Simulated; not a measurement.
Q: CrF2 in space group P2_1/c (No. 14; Cr on 2a, F on 4e) is relaxed with r²SCAN (plane waves, PAW). What lattice parameters of the conventional cell result?

A: a = 3.580 Å, b = 4.665 Å, c = 5.509 Å, β = 121.8°.

Q: Give the free coordinates with the occupied sites.

A: In one choice of origin and axes:

| atom | site | symmetry | x | y | z |
|---|---|---|---|---|---|
| Cr | 2a | -1 | 0.0000 | 0.0000 | 0.0000 |
| F | 4e | 1 | 0.2449 | 0.3025 | 0.2947 |

Q: Is it a metal or does it have a gap at this level?

A: A gap of 1.44 eV, indirect.

The workflow started from a Materials Project entry (that database holds measured and hypothetical structures alike); the Crystallography Open Database files this formula in space group No. 14, but the cells were not matched. Whether it is the stable phase at ambient conditions was not checked. The r²SCAN relaxation kept the symmetry of its start; whether a distortion lowers the energy is not shown. The final state is ferromagnetic, chosen from 2 collinear starts compared on coarse meshes (ties went to the first, and starts can fall back to one state), not a proven ground state. The program gave a warning on the electronic state, which may not be the lowest. No Hubbard U is applied. A crystal of weakly bound layers computed without a dispersion correction: the cell and the soft elastic constants depend strongly on that.

Potentials: the later of the program's two PAW sets.
